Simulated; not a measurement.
Input:

Input:
```yaml
crystal:
  lattice:
    - [1.7022000502, -5.4443606166, 0.0]
    - [1.7022000502, 5.4443606166, 0.0]
    - [0.0, 0.0, 3.3705966624]
  atoms:
    - { symbol: Na, position: [0.3405639902, 0.6594360098, 0.75] }
    - { symbol: Na, position: [0.6594360098, 0.3405639902, 0.25] }
    - { symbol: H, position: [0.0397650989, 0.9602349011, 0.75] }
    - { symbol: H, position: [0.9602349011, 0.0397650989, 0.25] }
    - { symbol: O, position: [0.8707678464, 0.1292321536, 0.25] }
    - { symbol: O, position: [0.1292321536, 0.8707678464, 0.75] }
kpoints:
  mp_grid: { grid: [9, 9, 8] }
hamiltonian:
  xc: pbesol
  pseudopotentials: { kind: paw }
scf:
  occupations: { method: fixed }
dielectric: {}
```

Output (shortened):

```
Pseudopotential: Na, paw, valence charge 9
Pseudopotential: H, paw, valence charge 1
Pseudopotential: O, paw, valence charge 6
Functional definition: PBEsol
Crystal: 6 atoms, lattice volume = 62.473 Å³
Basis set: ecut = 420 eV, 1229 PW (Γ), exchange–correlation on 80×80×48 points (8 copies of the dense FFT grid, shifted against one another)
Bands: 22, of which v1, the nominal top of the filled ones, is band 16 counted from 1 (15 counted from 0)
Symmetry: 8 space group operations
k-points: 325 of 648 (irreducible under 1 space group operation, time reversal used)
SCF iter   1: F=—  HF=-4107.672831 eV  |F-HF|=—  |Δ(HF+E_count)|=         —  Δρ=9.95e-3  dr2=4.70e-2  ethr=1.77e-3  ⟨swp⟩=4.2  Hψ=27611  notcnv=0  defer=1124
preconditioner: auto → none
SCF iter   2: F=—  HF=-4107.661934 eV  |F-HF|=—  |Δ(HF+E_count)|=   1.09e-2  Δρ=5.47e-3  dr2=1.32e-2  ethr=1.47e-4  ⟨swp⟩=2.0  Hψ=12970  notcnv=0  defer=1294
SCF iter   3: F=—  HF=-4107.658405 eV  |F-HF|=—  |Δ(HF+E_count)|=   3.53e-3  Δρ=1.41e-3  dr2=6.25e-4  ethr=4.11e-5  ⟨swp⟩=2.0  Hψ=9751  notcnv=0  defer=1300
SCF iter   4: F=—  HF=-4107.658373 eV  |F-HF|=—  |Δ(HF+E_count)|=   3.24e-5  Δρ=3.78e-4  dr2=3.67e-5  ethr=1.95e-6  ⟨swp⟩=2.9  Hψ=11984  notcnv=0  defer=1277
SCF iter   5: F=—  HF=-4107.658402 eV  |F-HF|=—  |Δ(HF+E_count)|=   2.85e-5  Δρ=5.31e-5  dr2=1.36e-6  ethr=1.15e-7  ⟨swp⟩=2.3  Hψ=8519  notcnv=0  defer=448
SCF iter   6: F=—  HF=-4107.658405 eV  |F-HF|=—  |Δ(HF+E_count)|=   3.05e-6  Δρ=1.24e-5  dr2=4.61e-8  ethr=4.25e-9  ⟨swp⟩=2.4  Hψ=9785  notcnv=0  defer=448
SCF iter   7: F=—  HF=-4107.658405 eV  |F-HF|=—  |Δ(HF+E_count)|=   1.07e-7  Δρ=1.82e-6  dr2=7.77e-10  ethr=1.44e-10  ⟨swp⟩=2.1  Hψ=9747  notcnv=0  defer=448
SCF iter   8: F=-4107.658405 eV  HF=-4107.658405 eV  |F-HF|=3.64e-11  |Δ(HF+E_count)|=   1.53e-9  Δρ=2.17e-7  dr2=1.68e-11  ethr=1.00e-12  ⟨swp⟩=8.1  Hψ=28270  notcnv=0
SCF 1 converged in 8 iterations: F = -4107.658405 eV  dr2 = 1.68e-11
NSCF: frozen V_eff on 8 k-points
DFPT response loops at Γ: preconditioner auto → Resta (q_TF=auto, 2.440 Å⁻¹)  ε∞=4.5 (no band partly filled) …
── the response to a field inside a basis, on 10×10×8 k-points: an SCF that follows is theirs, and a resumed run solves both again ──
Crystal: 6 atoms, lattice volume = 62.473 Å³
Bands: 17, of which v1, the nominal top of the filled ones, is band 16 counted from 1 (15 counted from 0)
k-points: 120 of 800
SCF iter   1: F=—  HF=-4107.660387 eV  |F-HF|=—  |Δ(HF+E_count)|=         —  Δρ=4.70e-4  dr2=2.42e-5  ethr=1.00e-1
preconditioner: auto → none
SCF iter   2: F=—  HF=-4107.660391 eV  |F-HF|=—  |Δ(HF+E_count)|=   3.49e-6  Δρ=2.09e-4  dr2=9.18e-6  ethr=7.55e-8
SCF iter   3: F=—  HF=-4107.660393 eV  |F-HF|=—  |Δ(HF+E_count)|=   1.79e-6  Δρ=1.14e-4  dr2=2.70e-6  ethr=2.87e-8
SCF iter   4: F=-4107.660393 eV  HF=-4107.660393 eV  |F-HF|=4.77e-9  |Δ(HF+E_count)|=   6.22e-8  Δρ=9.93e-6  dr2=2.66e-8  ethr=8.43e-9
SCF 1 converged in 4 iterations: F = -4107.660393 eV  dr2 = 2.66e-8
DFPT response loops at Γ: preconditioner auto → Resta (q_TF=auto, 2.440 Å⁻¹)  ε∞=4.3 (no band partly filled) …
SCF converged after 8 iterations
Free energy (F): -4107.658405 eV
Harris-Foulkes:  -4107.658405 eV  (|F-HF|=3.64e-11)
Internal energy: -4107.658405 eV  (E = F + TS)
E sigma→0 (E₀):  -4107.658405 eV
Fermi energy:    2.012469 eV
--- Per-component energies (eV) ---
  E_band       = -473.268767
  E_kinetic    = 620.960788
  E_local      = -3304.547915  (includes V_loc(G=0)·N_el)
  E_nonlocal   = 332.327425
  E_hartree    = 1169.654572
  E_xc         = -241.305643
  E_vxc        = -310.710501  (∫ρ·V_xc dr)
  E_paw        = -812.779155  (= ΣΔE_a)
  E_vpaw       = -150.610192  (= ΣTr[D̂ρ^β])
  E_aug_tail   = 0.002430  (compensation charges beyond the density's cutoff)
  E_ewald      = -1872.150870
  E_core_change = 0.179963  (= ΣΔE_core)
  E_smearing   =  0.000000  (= −TS)
  E_closure    = 0.000000  (closes the sum)
  Σ components = -4107.658405   (vs F -4107.658405, Δ=0.00e0)
  [band-id]    e_kinetic+e_local+e_nonlocal+2·e_hartree+e_vxc+e_vpaw+e_augmentation_tail = -473.268821   (vs E_band -473.268767, Δ=-5.41e-5)
--- Band table (eV; the first three rows and the last of 325) ---
  k-point 0: bands = ["-46.7394", "-46.7227", "-18.9466", "-18.8724", "-18.8040", "-18.8010", "-18.7525", "-18.7477", "-15.3158", "-14.7136", "-3.4446", "-1.6275", "1.5187", "1.7087", "1.7849", "2.0125", "5.0012", "10.5992", "10.7739", "12.9298", "13.2820", "16.1396"]
  k-point 1: bands = ["-46.7383", "-46.7229", "-18.9445", "-18.8858", "-18.8030", "-18.8006", "-18.7655", "-18.7530", "-15.2639", "-14.7071", "-3.3640", "-1.6891", "1.3073", "1.6547", "1.7149", "1.7843", "5.4353", "10.8234", "10.8470", "12.7968", "13.4079", "14.5451"]
  k-point 2: bands = ["-46.7354", "-46.7236", "-18.9421", "-18.9171", "-18.8091", "-18.8036", "-18.7916", "-18.7552", "-15.1290", "-14.7017", "-3.1393", "-1.8674", "0.8448", "0.9942", "1.7306", "1.7825", "6.3733", "10.8787", "10.9668", "12.5716", "13.5140", "13.7586"]
  k-point 324: bands = ["-46.7323", "-46.7248", "-18.9461", "-18.9431", "-18.8206", "-18.8181", "-18.7836", "-18.7615", "-15.0703", "-14.6493", "-2.9993", "-1.9563", "0.4736", "0.9628", "1.4564", "1.7338", "7.4521", "9.8424", "11.0466", "12.2114", "12.7201", "15.6869"]
--- Dielectric response (ions clamped): 3 representative field directions + reference, inside a basis on a mesh of 800 k-points (Σ response iterations 18) ---
  ε∞ (high-frequency dielectric tensor):
        2.383751     0.000000     0.000000
        0.000000     2.381122     0.000000
        0.000000     0.000000     2.533254
  Born effective charges Z* (e; rows j = field, columns β = displacement):
    site 0:
         1.01664    0.00000    0.00000
         0.00000    1.07687    0.00000
         0.00000    0.00000    0.98553
    site 1:
         1.01664    0.00000    0.00000
         0.00000    1.07687    0.00000
         0.00000    0.00000    0.98553
    site 2:
         0.24914    0.00000    0.00000
         0.00000    0.15534    0.00000
         0.00000    0.00000    0.46350
    site 3:
         0.24914    0.00000    0.00000
         0.00000    0.15534    0.00000
         0.00000    0.00000    0.46350
    site 4:
        -1.26579    0.00000    0.00000
         0.00000   -1.23221    0.00000
         0.00000    0.00000   -1.44903
    site 5:
        -1.26579    0.00000    0.00000
         0.00000   -1.23221    0.00000
         0.00000    0.00000   -1.44903
  Z* charge neutrality: 3.956e-3 e pre-enforcement
  solved inside a basis spanned on kpoints, on 10×10×8 k-points, its susceptibility summed on 12×12×12 …
```

Cost: very roughly 5 core-minutes on shared cores.

Space group Cmcm. The first step of the workflow began from a Materials Project structure, measured or hypothetical; the Crystallography Open Database copy checked does not list it. COD files the formula under space group No. 11. Its standing as an ambient phase is unchecked. The cell was relaxed with PBEsol under the symmetry of its start; its stability against distortions is not shown here.

Potentials: the later of the program's two PAW sets.

The program is a plane-wave DFT code.
